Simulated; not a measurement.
**RaSe (rocksalt structure)**

Level of theory: DFT, PBE with spin–orbit coupling, two-component spinors; plane waves to 600 eV with PAW datasets, 6×6×6 k-mesh, Gaussian smearing of 0.05 eV; PAW files: the program's generated set soft_2.

```xyz
2
Lattice="0.0000 3.4286 3.4286 3.4286 0.0000 3.4286 3.4286 3.4286 0.0000" Properties=species:S:1:pos:R:3 pbc="T T T"
Ra    3.4286    3.4286    3.4286
Se    0.0000    0.0000    0.0000
```

The cell came from substitution into a structure type; whether the compound takes it is for experiment to say.

At this volume the pressure is -0.10 GPa.

Path: Γ–X–U | K–Γ–L–W–X, with Γ = (0.000, 0.000, 0.000), X = (0.500, 0.000, 0.500), U = (0.625, 0.250, 0.625), K = (0.375, 0.375, 0.750), L = (0.500, 0.500, 0.500), W = (0.500, 0.250, 0.750) in reciprocal vectors of the calculation's cell.

Bands as a text map, energy in eV from the Fermi level (dashes), each leg drawn with the same width:
```
  1.79 |                  **         *                         *      
  1.61 |  *  *           *               *                      *     
  1.43 |      *         *             *                          *    
  1.25 |**     *      **               **                         *   
  1.07 |        ******                                             ***
  0.89 |                                                              
  0.71 |                                                              
  0.54 |                                                              
  0.36 |                                                              
  0.18 |                                                              
  0.00 |--------------------------------------------------------------
 -0.18 |                                                              
 -0.36 |                                                              
 -0.54 |                                                              
 -0.71 |                                                              
 -0.89 |                                                              
 -1.07 |**************                ***                          ***
 -1.25 | *            ***           ***  **                     ***   
 -1.43 |  ***    ******* **      *** *    **             *******  ****
 -1.61 |**   ****       *********   * ***  **          **   ******    
 -1.79 |  *      ********     *    * *   *  ***      *******     *****
 -1.96 |        *        **    ****       *  **********        **     
 -2.14 |   *   *           ***      *      *   ******        **       
 -2.32 |    * *                    *                     ****         
 -2.50 |     *                *             *          **             
 -2.68 |                       ****          *        *               
 -2.86 |                                      *     **                
 -3.04 |                                       *****                  
        Γ         X         UK         Γ         L         W         X
```

Problem. By these bands, is it a metal or an insulator, and if it has a gap, where are the band edges on this path?

Solution. An insulator with a gap of 2.08 eV on the path, the valence band topping at X and the conduction band bottoming at X; the smallest direct gap is 2.08 eV.

Formal charges Ra²⁺, Se²⁻ balance and leave closed shells on every ion, so a band insulator is expected, and the gap is 2.08 eV.

Semilocal functionals underestimate band gaps, commonly by a third or more.

Time and hardware: the run behind this (2 atoms in its input, 3 SCF iterations) needed 54 s of wall time on 4 threads (processor not recorded). The program was a development build.
